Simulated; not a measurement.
Relaxed HgSe (zinc blende):

```xyz
2
Lattice="0.0000 3.0667 3.0667 3.0667 0.0000 3.0667 3.0667 3.0667 0.0000" Properties=species:S:1:pos:R:3 pbc="T T T"
Se     1.5333     1.5333     1.5333
Hg     0.0000     0.0000     0.0000
```

Scan: atom 2 (Hg, nearest neighbour Se at 2.656 Å; its periodic images, 4.3 Å or more away, move with it) is displaced along Cartesian x, direction (1.000, 0.000, 0.000) in Cartesian axes, by s. The other atoms stay.

Calculation: PBEsol (plane waves to 420 eV, PAW, scalar-relativistic). k mesh 8×8×8 (Γ-centred), Fermi-Dirac smearing 0.05 eV. Energies are smeared free energies. With partly filled bands, energies and forces of such displacements shift with the k mesh and the smearing. At this level the bands of HgSe touch or barely overlap. HgSe was relaxed with its symmetry unable to fall. Spin-orbit coupling is left out, though Hg is heavy. ΔE is measured from the undisplaced structure. The last digit holds for this mesh only.

| s (Å) | ΔE (meV/cell) |
|---|---|
| -0.800 | 955.5 |
| -0.640 | 610.7 |
| -0.480 | withheld |
| -0.320 | 157.9 |
| -0.160 | 40.6 |
| 0.000 | 0.0 |
| 0.160 | 40.6 |
| 0.320 | 157.9 |
| 0.480 | withheld |
| 0.640 | 610.7 |
| 0.800 | 955.5 |

Q: Fit an even polynomial form (powers 2, 4, 6) to the given rows and predict ΔE at s = -0.480.

A: Least squares on the 9 given rows: ΔE = (1575)·s² + (-344.0)·s⁴ + (336.2)·s⁶, in meV/cell with s in Å; root-mean-square residual 0.29 meV/cell. At -0.480 the fit gives 348.7 meV/cell; the calculation gives 346.8 meV/cell, so the interpolation is off by 1.9 (+0.5 %). The quadratic term alone would give 362.9 meV/cell.

(A displaced cell: forces are minus the slopes of the energy, force constants its curvatures, and phonons follow from these.)
